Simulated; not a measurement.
C:
```yaml
crystal:
  lattice:
    - [2.30545, 4.57409, 0.00000]
    - [-2.30545, 4.57409, 0.00000]
    - [-1.55353, 0.00000, 3.24490]
  atoms:
    - { symbol: C, position: [0.78483, 0.82388, 0.44850] }
    - { symbol: C, position: [0.21517, 0.17612, 0.55150] }
    - { symbol: C, position: [0.82388, 0.78483, 0.05150] }
    - { symbol: C, position: [0.17612, 0.21517, 0.94850] }
    - { symbol: C, position: [0.09337, 0.56924, 0.87869] }
    - { symbol: C, position: [0.90663, 0.43076, 0.12131] }
    - { symbol: C, position: [0.56924, 0.09337, 0.62131] }
    - { symbol: C, position: [0.43076, 0.90663, 0.37869] }
```

Relaxed with PBEsol. Special points in fractions of this cell's reciprocal vectors: Γ (0.000, 0.000, 0.000); Y (0.500, 0.500, 0.000); M (0.500, 0.500, 0.500); A (0.000, 0.000, 0.500); L2 (0.000, 0.500, 0.500); V2 (0.000, 0.500, 0.000).

**Question.** List the band energies nearest the valence-band maximum at these points for DFT-PBEsol with PAW potentials.

**Answer.** In eV from the valence-band maximum; about four levels below and three above (degenerate sets whole), none deeper than 8.9 eV; points with the same levels are listed once.

```
k                     below                above
--  -----------------------  -------------------
Γ    -3.27 -2.58 -1.93 0.00       2.77 3.05 4.43
Y   -2.75 -1.76 -1.74 -0.55       2.18 2.85 3.94
M   -3.53 -3.53 -0.53 -0.53  1.24 1.24 6.25 6.25
A   -3.92 -3.92 -1.08 -1.08  1.67 1.67 6.12 6.12
L2  -3.20 -2.68 -1.63 -0.75       0.83 3.38 4.83
V2  -3.69 -3.54 -1.63 -1.25       2.37 2.46 5.58
```

Space group C2/c. The start of the workflow was typed in or built on a structure type; neither database checked (COD, Materials Project) lists it. It is not the phase usual at ambient conditions (space group No. 194, 227). Symmetry was held in the PBEsol relaxation. At this level the phase is mechanically unstable. The volume moved by 100 % from the start of the relaxation.

Potentials: the earlier of the program's two PAW sets. The files were generated under PBE; for other functionals the program regenerates the frozen cores, and for LDA and PBEsol the local potential too.
